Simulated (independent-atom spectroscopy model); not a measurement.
# X-ray reflectivity of Ag / Pt / LiF / Al₂O₃

Simulated: specular X-ray reflectivity by Parratt recursion with Névot-Croce roughness and Henke factors; no beam divergence or background; θ is the grazing angle of incidence, not 2θ. Photon energy 10000 eV; layers from the top.

```csv
layer,density (g/cm³),thickness (nm),roughness of its top (nm)
Ag,9.18,7.14,0.49
Pt,18.52,21.7,0.56
LiF,2.6,3.77,0.2
Al₂O₃,3.95,substrate,0.99
```

```
θ (°)  log₁₀ R
 0.07    -0.01
 0.09    -0.02
 0.11    -0.02
 0.13    -0.02
 0.15    -0.03
 0.17    -0.03
 0.19    -0.04
 0.21    -0.04
 0.23    -0.05
 0.25    -0.06
 0.27    -0.07
 0.29    -0.08
 0.31    -0.10
 0.33    -0.12
 0.35    -0.15
 0.37    -0.21
 0.39    -0.32
 0.41    -0.53
 0.43    -0.93
 0.45    -1.43
 0.47    -1.89
 0.49    -1.16
 0.51    -1.07
 0.53    -1.44
 0.55    -1.98
 0.57    -1.41
 0.59    -1.23
 0.61    -1.39
 0.63    -1.94
 0.65    -2.58
 0.67    -1.92
 0.69    -1.73
 0.71    -1.86
 0.73    -2.34
 0.75    -3.56
 0.77    -2.82
 0.79    -2.49
 0.81    -2.59
 0.83    -2.96
 0.85    -2.91
```

The reflectivity stays below one half from 0.39° on. Away from its ends the grid shows 5 minima deeper than 0.02 in log₁₀ R, and log₁₀ R is -2.9 at 0.85°.
